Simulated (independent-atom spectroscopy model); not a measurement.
## X-ray reflectivity of CeO₂ / GaAs

Model calculation of the specular X-ray reflectivity by Parratt recursion with Névot-Croce roughness and Henke factors; no beam divergence or background; θ is the grazing angle of incidence, not 2θ. Photon energy 8047.8 eV; layers from the top.

| layer | density (g/cm³) | thickness (nm) | roughness of its top (nm) |
| --- | --- | --- | --- |
| CeO₂ | 6.47 | 1.85 | 0.62 |
| GaAs | 5.32 | substrate | 0.31 |

(θ (°), log₁₀ R): (0.100, -0.03), (0.150, -0.04), (0.200, -0.06), (0.250, -0.09), (0.300, -0.18), (0.350, -0.97), (0.400, -1.38), (0.450, -1.67), (0.500, -1.90), (0.550, -2.10), (0.600, -2.27), (0.650, -2.42), (0.700, -2.56), (0.750, -2.69), (0.800, -2.81), (0.850, -2.92), (0.900, -3.03), (0.950, -3.13), (1.000, -3.23), (1.050, -3.33), (1.100, -3.43), (1.150, -3.53), (1.200, -3.62), (1.250, -3.72), (1.300, -3.82), (1.350, -3.92), (1.400, -4.02), (1.450, -4.12), (1.500, -4.23), (1.550, -4.33), (1.600, -4.44), (1.650, -4.55), (1.700, -4.67), (1.750, -4.79), (1.800, -4.91), (1.850, -5.04), (1.900, -5.17), (1.950, -5.31), (2.000, -5.46), (2.050, -5.61), (2.100, -5.78), (2.150, -5.95), (2.200, -6.14), (2.250, -6.35), (2.300, -6.57), (2.350, -6.82), (2.400, -7.10), (2.450, -7.41), (2.500, -7.71), (2.550, -7.84), (2.600, -7.77), (2.650, -7.62), (2.700, -7.49), (2.750, -7.40), (2.800, -7.33), (2.850, -7.28), (2.900, -7.25), (2.950, -7.24), (3.000, -7.24), (3.050, -7.25)

The reflectivity stays below one half from 0.35° on. Away from its ends the grid shows 1 minimum deeper than 0.02 in log₁₀ R, and log₁₀ R is -7.2 at 3.05°.
